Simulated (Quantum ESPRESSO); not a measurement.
```yaml
crystal:
  lattice:
    - [3.03300, 0.00000, 0.00000]
    - [-1.51650, 2.62666, 0.00000]
    - [0.00000, 0.00000, 7.40332]
  atoms:
    - { symbol: Mg, position: [0.33333, 0.66667, 0.66580] }
    - { symbol: Mg, position: [0.66667, 0.33333, 0.33420] }
    - { symbol: Zn, position: [0.00000, 0.00000, 0.00000] }
    - { symbol: O, position: [0.33333, 0.66667, 0.17262] }
    - { symbol: O, position: [0.66667, 0.33333, 0.82738] }
    - { symbol: O, position: [0.00000, 0.00000, 0.50000] }
```
The cell comes from the Materials Project (a computed structure). It is Mg2ZnO3 in P-3m1; whether this form has been observed was not checked. Stability against distortions was not tested. Forces on the atoms reach 0.12 eV/Å at this level.

A lattice sum over point charges, one formal value an element (Mg +2, Zn +2, O -2), with no Sternheimer factor, costs far less than a self-consistent run. Taken along the main axis of each site's self-consistent tensor, it gives:

```json
[
 {"site": "Zn (atom 3)", "V along that axis, point charges (a.u.)": "-0.009"},
 {"site": "O2 (atom 6)", "V along that axis, point charges (a.u.)": "-0.001"}
]
```

Problem. How do the values of a PBE PAW density (pw.x of a modified build of Quantum ESPRESSO, JTH datasets) with the all-electron reconstruction of Petrilli and co-workers compare?

Solution. 
```
site  Vzz, PAW (a.u.)  PAW over point charges
----  ---------------  ----------------------
Zn             -0.053                     5.7
O2             -0.024                       –
```
  Cores are frozen. Against all-electron runs on small test molecules, this scheme's |Vzz| missed by +4 % on Zn, −2 to +6 % on O.
